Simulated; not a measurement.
These are results of DFT PBE, scalar-relativistic, plane waves, PAW, not measurements. Settings: cutoff 420 eV, Γ-centred meshes spaced at most about 0.3 Å⁻¹, and about 0.25 Å⁻¹ or finer for metals (2π included), Gaussian smearing. Spin is collinear in cells that carry moments; the others ran without spin or lost their moments.

Each guess is relaxed in cell and atoms at zero pressure, on a coarse mesh first where it starts far from rest and then on a converged one. The steps can't lower the symmetry of the start, but it can rise. Energies are static (0 K, no zero-point motion).

Two unrelaxed guesses for WCF:

Guess 1.

```
CELL_PARAMETERS angstrom
3.83492 0.00000 0.00000
-1.91746 3.32114 0.00000
0.00000 0.00000 6.93965
ATOMIC_POSITIONS crystal
W 0.33333 0.66667 0.25000
W 0.66667 0.33333 0.75000
C 0.33333 0.66667 0.75000
C 0.66667 0.33333 0.25000
F 0.00000 0.00000 0.00000
F 0.00000 0.00000 0.50000
```

Guess 2.

```
CELL_PARAMETERS angstrom
3.22115 0.00000 0.00000
-1.61058 2.78960 0.00000
0.00000 0.00000 5.08834
ATOMIC_POSITIONS crystal
W 0.33333 0.66667 0.26093
C 0.00000 0.00000 0.00615
F 0.66667 0.33333 0.73292
```

Question: Do they relax into the same structure? If not, which is lower?

Answer: No. Guess 2 ends lower, by 0.50 eV/atom. Guess 1: P6_3/mmc at 14.7 Å³/atom → P6_3/mmc at 12.8 Å³/atom; Guess 2: P3m1 at 15.2 Å³/atom → P3m1 at 16.2 Å³/atom. Counting C or F atoms around W (for each partner element, those within 1.25 times its shortest distance or 1.15 times the sum of covalent radii, where it is the nearest in units of that sum or under 1.3; a plus sign parts groups by distance over the sum of covalent radii), the end of guess 1 has W 3+6 and the end of guess 2 has W 3+3. End of guess 1. Conventional cell: a = 3.422 Å, c = 7.565 Å. C has 3 W at 1.98 Å and 6 F at 2.73 Å; W is surrounded by 3 C at 1.98 Å and 6 F at 2.73 Å; F is surrounded by 6 C at 2.73 Å and 6 W at 2.73 Å. End of guess 2. Conventional cell: a = 3.069 Å, c = 5.949 Å. W has 3 C at 1.99 Å and 3 F at 2.32 Å; C is surrounded by 3 W at 1.99 Å; around F lie 3 W at 2.32 Å.

Ends held by symmetry can be saddle points. Weakly bound directions are ill-defined at this level, which has no dispersion term (P3m1), and this can change margins and order among such cells. These runs have no spin–orbit coupling, which can matter for W. In P3m1 an odd number of electrons in the primitive cell allows no gap without spin; a larger cell or a magnetic state could open one. A magnetic state wasn't ruled out in cells without spin, among them P3m1. The magnetic state reached may not be the lowest. Some types were kept out of the candidates beforehand, so the set may lack a known form.
